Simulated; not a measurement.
**AcBi in the zincblende structure**

Method: PBEsol, scalar-relativistic; no spin polarisation; PAW, 600 eV, 8×8×8 k-mesh, Gaussian smearing of 0.05 eV; PAW files: the program's generated set soft_2.

Space group F-43m (No. 216). a = 7.546 Å, b = 7.546 Å, c = 7.546 Å, α = 90.00°, β = 90.00°, γ = 90.00°
```csv
atom,site,symmetry,x,y,z
Ac,4a,-43m,0.0000,0.0000,0.0000
Bi,4d,-43m,0.2500,0.2500,0.7500
```

The structure was built from a prototype; whether the compound forms in it isn't claimed.

The cell is relaxed to zero pressure at this level.

The run used a cell of 2 atoms; the mesh refers to it.

| Item | Value |
| --- | --- |
| Volume | 53.71 Å³/atom |
| Band gap | 0.82 eV |
| Smallest direct gap | 1.19 eV |
| f electrons (orthogonalised atomic orbitals) | Ac 0.29 |
| Formation energy from the elements (0 K, uncorrected) | -0.44 eV/atom |
| Bulk modulus (Birch–Murnaghan) | 30 GPa |
| Pressure derivative B0′ | 4.2 |
| Shear modulus (Hill) | 0.5 GPa |
| Young's modulus | 1.5 GPa |
| Poisson's ratio | 0.49 |
| Elastically stable | barely (least eigenvalue 0.0 GPa), so the shear moduli are uncertain |

Formal charges Ac³⁺, Bi³⁻ balance and leave closed shells on every ion, so a band insulator is expected, and the gap is 0.82 eV.

Within 0.6 eV of the edges the projected states are 66 % Bi 6p at the top of the valence band and 84 % Ac 6d at the bottom of the conduction band. Spin–orbit coupling, left out here, shifts 6p levels by as much as this gap and could close it. The valence edge mixes anion p with metal states, so the bond is partly covalent and the gap isn't a plain transfer from Bi to Ac.

Semilocal functionals underestimate band gaps, commonly by a third or more. No spin–orbit coupling, a notable omission for heavy elements.

Wall times with 2 atoms in the input, where recorded: PBEsol single point (5 runs), 3.9 to 16 s each; PBEsol elastic-constant run, 84 s. They ran on 4 threads (processor not recorded). Each time covers all that its run computed. The program was a development build.
